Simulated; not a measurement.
According to plane-wave PAW r²SCAN, LaCl$_{3}$ in the hexagonal phase (P6_3/m; La on 2c, Cl on 6h) relaxes to a = 7.548 Å, c = 4.379 Å. Cl has 3 nearest neighbours from 2.96 Å (trigonal pyramidal). Against the elements it lies at -2.71 eV/atom, with no fitted shifts.

The Kohn–Sham gap is 4.34 eV (indirect). The valence maximum lies at M and the conduction minimum on the Γ–A line, 96 % of the way from Γ (2 equivalent valleys). The screened hybrid HSE06 puts the gap at 5.76 eV. Gap from r²SCAN with spin–orbit coupling: 4.28 eV. The hole mass is 1.3, 1.5, 2.8 mₑ (principal values).

The bulk modulus is 33.1 GPa. Bader charges are La +2.15, Cl -0.72 e.

The first step of the workflow began from a Materials Project structure, measured or hypothetical; the Crystallography Open Database copy checked does not list it. Whether it is the stable phase at ambient conditions was not checked. The cell was relaxed with r²SCAN under the symmetry of its start; whether a distortion lowers the energy is not shown. The references are the lowest solids computed at this level, not always the standard phases (solids in place of the gases). Spin–orbit coupling is left out wherever it is not named.

Potentials: the later of the program's two PAW sets.
